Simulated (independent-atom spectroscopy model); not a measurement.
## La₂Si₃Rh: calculated X-ray and electron spectroscopy data

Density 5.96 g/cm³ (from a DFT-relaxed cell); formula mass 465 g/mol; mass fractions La 59.7 %, Si 18.1 %, Rh 22.1 %.

**Electron-excited X-ray lines.** Simulated for a thin foil from relativistic binary-encounter-Bethe cross sections with tabulated yields, Coster-Kronig feeding and branching; no absorption or detector response. Only a fixed set of main lines is modelled (Kα, Kβ; from Sc Lℓ, Lη, Lα, Lβ1-4,6,15, Lγ1-3; from Gd Mα and Mβ, which are rough), and Siegbahn partners within 80 eV are merged at their weighted mean. Lines under 0.5 % are left out.

Conditions: 100 keV beam, spectrum up to 10 keV.

```csv
energy (keV),assignment,relative intensity
1.740,"Si Kα1,2",100.0
1.836,"Si Kβ1,3",2.8
2.377,Rh Lℓ,1.5
2.696,"Rh Lα1,2",40.1
2.834,Rh Lβ1,14.5
2.906,"Rh Lβ3,4",3.4
3.001,"Rh Lβ2,15",2.7
3.144,Rh Lγ1,0.99
3.364,"Rh Lγ2,3",0.58
4.121,La Lℓ,2.6
4.529,La Lη,0.82
4.649,"La Lα1,2",67.2
5.042,La Lβ1,29.6
5.062,La Lβ4,4.5
5.143,La Lβ3,6.9
5.212,La Lβ6,0.60
5.384,"La Lβ2,15",11.0
5.792,La Lγ1,4.9
6.069,"La Lγ2,3",2.7
```

**X-ray optical constants.** Computed refractive index n = 1 − δ + iβ (Henke tables, independent atoms, no near-edge structure). The attenuation length counts photoabsorption alone, and no critical angle is given where β exceeds 0.3 δ.

```
hν (eV)          δ          β  attenuation length (μm)  critical angle (°)
   63.1  5.568e-02  3.096e-02                   0.0505                   –
  676.8  1.353e-03  5.160e-04                    0.283                   –
  929.7  7.828e-04  4.869e-04                    0.218                   –
 4510.8  4.896e-05  6.007e-06                     3.64               0.567
   5720  2.920e-05  4.834e-06                     3.57               0.438
 6930.3  2.157e-05  3.399e-06                     4.19               0.376
  13600  5.786e-06  2.853e-07                     25.4               0.195
  14600  5.014e-06  2.187e-07                     30.9               0.181
```

The total electron density is 1.55 per Å³.

**Electron mean free paths.** Computed with TPP-2M (inelastic) and free-atom Dirac partial waves (elastic, transport); the effective attenuation length for overlayers is L = λ(1 − 0.738 ω) with albedo ω = λ/(λ + λ_tr). The TPP-2M gap parameter is set to 0, which shortens the paths if the solid is an insulator. Both formulas are extrapolated above 2 keV.

TPP-2M valence count per formula unit: 39; free-electron plasmon energy 20.4 eV.

| energy (eV) | inelastic λ (nm) | elastic (nm) | transport (nm) | albedo | attenuation length (nm) |
| --- | --- | --- | --- | --- | --- |
| 500 | 1.17 | 0.602 | 2.79 | 0.296 | 0.916 |
| 553 | 1.26 | 0.635 | 3.09 | 0.289 | 0.989 |
| 748 | 1.56 | 0.748 | 4.24 | 0.269 | 1.25 |
| 1000 | 1.94 | 0.880 | 5.89 | 0.248 | 1.59 |
| 1400 | 2.51 | 1.07 | 8.90 | 0.220 | 2.10 |
| 2000 | 3.33 | 1.32 | 14.1 | 0.191 | 2.86 |
| 3000 | 4.61 | 1.69 | 24.5 | 0.158 | 4.07 |
| 5000 | 7.02 | 2.35 | 50.9 | 0.121 | 6.39 |
